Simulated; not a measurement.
Ta₂N (anti-CdI2 type)

```
Ta2N
1.0
    3.07453     0.00000     0.00000
   -1.53726     2.66262     0.00000
    0.00000     0.00000     4.85200
N Ta
1 2
Direct
  0.00000   0.00000   0.00000
  0.33333   0.66667   0.25619
  0.66667   0.33333   0.74381
```

In this cell atom 1 (N, nearest neighbour Ta at 2.167 Å; its periodic images, 3.1 Å or more away, move with it) is moved by s along Cartesian [110], unit vector (0.707, 0.707, 0.000); all other atoms and the cell stay fixed.

Calculation: PBE-D3(BJ) (plane waves to 420 eV, PAW, scalar-relativistic). k mesh 14×14×8 (Γ-centred), Fermi-Dirac smearing 0.05 eV. The energy includes the smearing's −TS. With partly filled bands, energies and forces of such displacements shift with the k mesh and the smearing. Spin-orbit coupling is left out, though Ta is heavy. Ta2N is run without spin polarisation. Ta2N was placed on the CdI2 prototype; in this space group it isn't among the measured cells at hand, so whether it has been observed is unchecked. Ta2N was relaxed with its symmetry unable to fall. The PAW data are the program's earlier set. ΔE is measured from the undisplaced structure.

Estimate the ΔE (meV/cell) for s (Å) = -0.430, -0.258, -0.086, 0.258, 0.344.


```json
[
 {"s (Å)": "-0.430", "ΔE (meV/cell)": "1313"},
 {"s (Å)": "-0.258", "ΔE (meV/cell)": "465"},
 {"s (Å)": "-0.086", "ΔE (meV/cell)": "51"},
 {"s (Å)": "0.258", "ΔE (meV/cell)": "465"},
 {"s (Å)": "0.344", "ΔE (meV/cell)": "833"}
]
```

(For displaced atoms, the force is minus the slope of the energy, and its curvature is a force constant, which sets phonon frequencies.)
